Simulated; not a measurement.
BN (zinc blende, F-43m), a = b = c = 3.6051 Å, α = β = γ = 90.00°; the cell used has 2 atoms.

Relaxed with PBEsol.

Give the optical modes at the zone centre with their infrared activity from DFPT, DFT-PBEsol with PAW potentials.

Transverse frequencies, without the LO–TO term; a row sums one degenerate level.

```tsv
ω (cm⁻¹)	degeneracy	IR ((D/Å)²/amu)	activity	symmetry
1045	3	41.03	IR	T2
```

How high does the top mode go among those that the LO–TO term moves?

1277 cm⁻¹ for q along x.

Symmetry was held in the PBEsol relaxation; phonons on a q-mesh show no instability.

Potentials: the earlier of the program's two PAW sets. The files were generated under PBE; for other functionals the program regenerates the frozen cores, and for LDA and PBEsol the local potential too.
